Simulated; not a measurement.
FeS$_{2}$ (marcasite type, space group Pnnm)

```
FeS2
1.0
    4.36732     0.00000     0.00000
    0.00000     5.33312     0.00000
    0.00000     0.00000     3.34446
Fe S
2 4
Direct
  0.00000   0.00000   0.00000
  0.50000   0.50000   0.50000
  0.20715   0.37442   0.00000
  0.70715   0.12558   0.50000
  0.29285   0.87442   0.50000
  0.79285   0.62558   0.00000
```

The slice is a (100) plane (indices of the conventional cell) through the point (0.793, 0.626, 0.000) (fractional), spanned by u = [001] and v = [010] in vectors of this cell: u (3.34 Å) and v (5.33 Å, at 90° to u). It covers one period; positions are fractions (u, v).

Calculation: PBEsol (plane waves to 420 eV, PAW, scalar-relativistic). k mesh 8×6×10. These are valence fields of a PAW run, semicore shells included where kept as valence: close to a nucleus they are smooth pseudo fields. FeS2 is run without spin polarisation. FeS2 was relaxed with its symmetry unable to fall. Relaxed FeS2 has the space group of a phase filed in the COD or a table of measured cells, and wasn't matched to it further.

Question: Predict the map of the valence electron density on the slice.

Answer: 
```
|##%%@@@@@@@@%%##########%%@@@@@@@@%%|
|@@@@@@@@@@%%%%##########%%%%@@@@@@@@|
|@@@@@@@@@@%%%%##########%%%%@@@@@@@@|
|@@@@@@%%%%%%##############%%%%%%@@@@|
|%%%%%%%%%%##################%%%%%%%%|
|####################################|
|####################################|
|**********########%%########********|
|********######%%%%%%%%%%######******|
|******####%%%%%%@@@@@@%%%%%%####****|
|****####%%%%@@@@@@@@@@@@@@%%%%####**|
|########%%@@@@@@@@@@@@@@@@@@%%######|
|######%%%%@@@@@@@@@@@@@@@@@@%%%%####|
|##%%%%%%@@@@@@@@@@@@@@@@@@@@@@%%%%%%|
|%%%%%%%%@@@@@@@@@@@@@@@@@@@@@@%%%%%%|
|%%%%%%%%@@@@@@@@@@@@@@@@@@@@@@%%%%%%|
|%%%%%%%%%%@@@@@@@@@@@@@@@@@@%%%%%%%%|
|%%%%%%%%%%%%%%@@@@@@@@@@%%%%%%%%%%%%|
|%%%%%%%%%%%%%%%%%%%%%%%%%%%%%%%%%%%%|
|%%%%%%##########################%%%%|
|%%%%%%##########******##########%%%%|
|%%%%%%%%####**************####%%%%%%|
|@@@@%%%%%%##**************##%%%%%%@@|
|@@@@@@@@%%####**********####%%@@@@@@|
|@@@@@@@@%%%%##**********##%%%%@@@@@@|
|@@@@@@@@@@%%####******####%%@@@@@@@@|
|%%%%@@@@@@%%%%####**####%%%%@@@@@@%%|
|  %%@@@@@@@@%%##########%%@@@@@@@@%%|
```
Scale: ten equal steps from -3.00 (start of ' ') to 0.11 (end of '@'), in the order ' .:-=+*#%@'. Values: log₁₀ of the valence density in e/Å³. The map has 18 points along u (two characters each, u = 0 at the left) and 28 along v (v = 0 in the bottom row). The scale is logarithmic, as a density can span decades between atoms and voids; values under 0.001 e/Å³ are set to 0.001.
